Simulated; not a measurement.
The relaxed structure here is a generated cell of GaSb: the first start was made by placing the elements on the sites of a structure type, and the end was not matched to a known phase here, so it may be hypothetical. Known forms of GaSb include space group No. 216.

One stationary structure of GaSb. Computed with PBEsol (plane waves to 420 eV, PAW, scalar-relativistic).

```
CELL_PARAMETERS angstrom
      3.54204     0.00000     0.00000
      0.00000     3.54204     0.00000
      0.00000     0.00000     3.54204
ATOMIC_POSITIONS crystal
  Ga 0.00000 0.00000 0.00000
  Sb 0.50000 0.50000 0.50000
```

### Question
Determine the symmetry and give the standard cell with its independent sites.

### Answer
Space group Pm-3m (No. 221); a = 3.5420 Å, b = 3.5420 Å, c = 3.5420 Å, α = 90.00°, β = 90.00°, γ = 90.00°

```json
[
 {"atom": "Ga", "site": "1a", "symmetry": "m-3m", "x": "0.0000", "y": "0.0000", "z": "0.0000"},
 {"atom": "Sb", "site": "1b", "symmetry": "m-3m", "x": "0.5000", "y": "0.5000", "z": "0.5000"}
]
```

This is the CsCl type.

### Question
Give the shortest distances between elements (the closest pairs, up to four, under 3.6 Å).

### Answer
Ga–Sb 3.07 Å; Ga–Ga 3.54 Å; Sb–Sb 3.54 Å.

```json
{
 "volume_per_atom": "22.22 Å³",
 "density": "7.16 g/cm³",
 "band_gap": "no gap (metallic)",
 "Density of states at the Fermi level": "about 0.79 states/eV/atom (0.05 eV Fermi–Dirac broadening, 13×13×13 k-mesh)"
}
```

No spin polarisation in the result.

The run could not lose the symmetry of its start: the end is stationary, and may be a saddle point rather than a minimum.

All atoms sit on sites fixed by symmetry, so only the cell could relax.
